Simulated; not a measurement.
One stationary structure of Ti3AlC. Space group Pm-3m (No. 221), anti-perovskite type. These are PBE (plane waves to 420 eV, PAW, scalar-relativistic) values and carry that method's errors.

```cif
data_CAlTi3
_chemical_formula_sum 'Al1 C1 Ti3'
_space_group_name_H-M_alt 'P 1'
_space_group_IT_number 1
_cell_length_a 4.17902
_cell_length_b 4.17902
_cell_length_c 4.17902
_cell_angle_alpha 90.000
_cell_angle_beta 90.000
_cell_angle_gamma 90.000
loop_
_space_group_symop_operation_xyz
  'x, y, z'
loop_
_atom_site_label
_atom_site_type_symbol
_atom_site_fract_x
_atom_site_fract_y
_atom_site_fract_z
_atom_site_occupancy
Al1 Al 0.50000 0.50000 0.50000 1
C1 C 0.00000 0.00000 0.00000 1
Ti1 Ti 0.00000 0.50000 0.00000 1
Ti2 Ti 0.00000 0.00000 0.50000 1
Ti3 Ti 0.50000 0.00000 0.00000 1
```

```yaml
volume_per_atom: 14.60 Å³
density: 4.15 g/cm³
shortest_distances: C–Ti 2.09 Å; Al–Ti 2.96 Å; Ti–Ti 2.96 Å
k-mesh: 11×11×11
```

No spin polarisation in the result. The relaxed primitive cell holds an odd number of electrons. A magnetic state may lie lower.

The run could not lose the symmetry of its start.

The first start was generated by placing the elements on the sites of a structure type. Materials Project lists a structure of Ti3AlC in the same space group, Pm-3m (No. 221); the sites were not compared with it, nor with measured phases.
